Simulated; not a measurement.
# AuCu3-type GdMn₃

The computed numbers are results of PBE+U (U_eff = 6 eV on Gd 4f) with spin–orbit coupling (two-component spinors) in a plane-wave PAW code at 420 eV, Γ-centred 8×8×8 mesh, 0.05 eV Gaussian smearing. The datasets are the program's generated set soft_2.

```xyz
4
Lattice="4.1306 0.0000 0.0000 0.0000 4.1306 0.0000 0.0000 0.0000 4.1306" Properties=species:S:1:pos:R:3 pbc="T T T"
Gd    0.0000    0.0000    0.0000
Mn    0.0000    2.0653    2.0653
Mn    2.0653    2.0653    0.0000
Mn    2.0653    0.0000    2.0653
```

The cell came from substitution into a structure type; whether the compound takes it is for experiment to say.

Magnetic state: ferrimagnetic, site spin moments Gd 6.82; Mn -3.10, -3.11 μB, along [001] (Cartesian), which lowers the symmetry.

The pressure at this geometry is -0.1 GPa.

**Question.** Which orbitals carry the states at the Fermi level, and how many states are there?

**Answer.** Within 0.1 eV of it: Mn 3d 75 %, Gd 5d 17 % (shares among the projected shells). The density of states at the Fermi level is about 3 states/eV per cell, averaged over 0.3 eV.

Density of states (tetrahedra, averaged over 0.4 eV; states/eV per cell of 4 atoms; energy in eV from the Fermi level; projections on Löwdin-orthogonalised atomic orbitals, summed over sites):

| E | total | Mn 3d | Gd 4f j=7/2 | Gd 5d | Gd 4f j=5/2 | Mn 4s |
| --- | --- | --- | --- | --- | --- | --- |
| -7.25 | 7.5 | 0.0 | 1.8 | 0.0 | 5.7 | 0.0 |
| -6.85 | 10.0 | 0.0 | 7.4 | 0.0 | 2.6 | 0.0 |
| -6.45 | 0.0 | 0.0 | 0.0 | 0.0 | 0.0 | 0.0 |
| -6.05 | 0.2 | 0.0 | 0.0 | 0.0 | 0.0 | 0.1 |
| -5.65 | 0.3 | 0.0 | 0.0 | 0.0 | 0.0 | 0.2 |
| -5.25 | 0.4 | 0.0 | 0.0 | 0.0 | 0.0 | 0.3 |
| -4.85 | 0.6 | 0.0 | 0.0 | 0.0 | 0.0 | 0.4 |
| -4.45 | 0.9 | 0.1 | 0.0 | 0.1 | 0.0 | 0.5 |
| -4.05 | 1.5 | 0.4 | 0.0 | 0.3 | 0.0 | 0.6 |
| -3.65 | 2.4 | 1.1 | 0.0 | 0.5 | 0.0 | 0.6 |
| -3.25 | 4.9 | 3.2 | 0.0 | 0.7 | 0.0 | 0.7 |
| -2.85 | 5.6 | 4.5 | 0.0 | 0.5 | 0.0 | 0.3 |
| -2.45 | 6.8 | 5.0 | 0.0 | 1.0 | 0.0 | 0.5 |
| -2.05 | 8.3 | 7.0 | 0.0 | 0.7 | 0.0 | 0.4 |
| -1.65 | 9.5 | 8.3 | 0.0 | 0.6 | 0.0 | 0.3 |
| -1.25 | 6.4 | 4.9 | 0.0 | 0.8 | 0.0 | 0.2 |
| -0.85 | 5.9 | 4.4 | 0.0 | 1.0 | 0.0 | 0.1 |
| -0.45 | 4.5 | 3.1 | 0.0 | 0.8 | 0.0 | 0.1 |
| -0.05 | 2.9 | 2.0 | 0.0 | 0.5 | 0.0 | 0.2 |
| 0.35 | 4.0 | 3.1 | 0.0 | 0.4 | 0.0 | 0.2 |
| 0.75 | 4.6 | 3.6 | 0.0 | 0.4 | 0.0 | 0.2 |
| 1.15 | 6.8 | 4.9 | 0.0 | 0.7 | 0.0 | 0.7 |

Of the 7.03 f electrons on Gd, 3.33 have j = 5/2 and 3.70 have j = 7/2, a share of 47 % in j = 5/2. Without spin–orbit coupling the share would be 6/14 = 43 %, in the jj limit 85 %, so the shell stands 11 % of the way to jj coupling; exchange, which aligns spins across both levels, holds it back.

Open d and f shells can converge to several self-consistent states; this is the one that the run reached. Site moments are of spin, integrated over Gaussian weights of 0.5 Å, which gives about a tenth less on f atoms than spheres do.

Cost: of two timed runs behind this (inputs of 4 atoms), the shorter took 37 s of wall time and the longer 2.1 min, on 2 threads of Arm Neoverse V2. For example: PBE+U single point with spin-orbit coupling, 2.1 min. Launch command: `dft run input.yaml --threads 2 --pin off --max-ram 2662MiB --backend cpu --events-out ev --progress --plain --runs-dir out`. The hosts were shared, so the times are rough. The program was a development build.
